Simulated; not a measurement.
LiAg:
```xyz
2
Lattice="3.1436 0.0000 0.0000 0.0000 3.1436 0.0000 0.0000 0.0000 3.1436" Properties=species:S:1:pos:R:3 pbc="T T T"
Li     1.5718     1.5718     1.5718
Ag     0.0000     0.0000     0.0000
```

Relaxed with r²SCAN.

Problem. Which orbitals make up the states near the Fermi level in r²SCAN (plane waves, PAW)?

Solution. Within 0.5 eV of the Fermi level: Li 2s 35 %, Ag 5s 26 %, outside the projected shells 35 %. Projections are on Löwdin-orthogonalised atomic valence shells; empty p or d shells of many metals are not among them.

Problem. Tabulate the density of states.

Solution. States/eV per cell of 2 atoms, in 0.25 eV bins, energy from the Fermi level.

| E (eV) | total | Ag 4d | Ag 5s | Li 2s |
|---|---|---|---|---|
| -6.70 | 0.00 | 0.00 | 0.00 | 0.00 |
| -6.45 | 0.06 | 0.00 | 0.02 | 0.03 |
| -6.20 | 0.17 | 0.01 | 0.07 | 0.07 |
| -5.95 | 0.48 | 0.17 | 0.17 | 0.12 |
| -5.70 | 4.30 | 3.73 | 0.37 | 0.17 |
| -5.45 | 7.19 | 6.63 | 0.35 | 0.18 |
| -5.20 | 6.11 | 5.61 | 0.25 | 0.21 |
| -4.95 | 6.36 | 6.08 | 0.13 | 0.11 |
| -4.70 | 6.10 | 6.01 | 0.04 | 0.02 |
| -4.45 | 6.29 | 6.11 | 0.11 | 0.05 |
| -4.20 | 2.88 | 2.68 | 0.11 | 0.07 |
| -3.95 | 1.48 | 1.28 | 0.11 | 0.08 |
| -3.70 | 0.65 | 0.44 | 0.12 | 0.09 |
| -3.45 | 0.33 | 0.09 | 0.13 | 0.10 |
| -3.20 | 0.34 | 0.08 | 0.14 | 0.11 |
| -2.95 | 0.35 | 0.08 | 0.16 | 0.11 |
| -2.70 | 0.37 | 0.07 | 0.17 | 0.11 |
| -2.45 | 0.39 | 0.07 | 0.19 | 0.11 |
| -2.20 | 0.42 | 0.08 | 0.21 | 0.11 |
| -1.95 | 0.47 | 0.09 | 0.25 | 0.11 |
| -1.70 | 0.48 | 0.08 | 0.28 | 0.09 |
| -1.45 | 0.42 | 0.06 | 0.25 | 0.07 |
| -1.20 | 0.40 | 0.04 | 0.22 | 0.09 |
| -0.95 | 0.40 | 0.03 | 0.20 | 0.12 |
| -0.70 | 0.42 | 0.03 | 0.18 | 0.14 |
| -0.45 | 0.45 | 0.03 | 0.16 | 0.16 |
| -0.20 | 0.49 | 0.03 | 0.15 | 0.19 |
| 0.05 | 0.57 | 0.02 | 0.14 | 0.21 |
| 0.30 | 0.64 | 0.02 | 0.13 | 0.20 |
| 0.55 | 0.62 | 0.02 | 0.12 | 0.18 |
| 0.80 | 0.60 | 0.02 | 0.11 | 0.17 |
| 1.05 | 0.58 | 0.02 | 0.10 | 0.15 |
| 1.30 | 0.55 | 0.02 | 0.09 | 0.13 |
| 1.55 | 0.53 | 0.02 | 0.08 | 0.12 |
| 1.80 | 0.50 | 0.01 | 0.07 | 0.10 |
| 2.05 | 0.47 | 0.01 | 0.06 | 0.08 |
| 2.30 | 0.44 | 0.01 | 0.05 | 0.07 |
| 2.55 | 0.41 | 0.01 | 0.05 | 0.06 |
| 2.80 | 0.41 | 0.01 | 0.06 | 0.05 |
| 3.05 | 0.41 | 0.01 | 0.08 | 0.04 |
| 3.30 | 0.39 | 0.01 | 0.08 | 0.03 |
| 3.55 | 0.37 | 0.01 | 0.08 | 0.03 |
| 3.80 | 0.34 | 0.01 | 0.08 | 0.03 |
| 4.05 | 0.33 | 0.00 | 0.08 | 0.03 |
| 4.30 | 0.34 | 0.00 | 0.08 | 0.03 |
| 4.55 | 0.45 | 0.01 | 0.09 | 0.05 |
| 4.80 | 0.53 | 0.01 | 0.09 | 0.07 |

Space group Pm-3m (CsCl type). The first step of the workflow began from a Materials Project structure, measured or hypothetical; the Crystallography Open Database files this formula in space group No. 221, but the cells were not matched. Whether it is the stable phase at ambient conditions was not checked. Symmetry was held in the r²SCAN relaxation; its stability against distortions is not shown here. No spin polarisation was allowed. Spin–orbit coupling is left out wherever it is not named.

Potentials: the later of the program's two PAW sets.
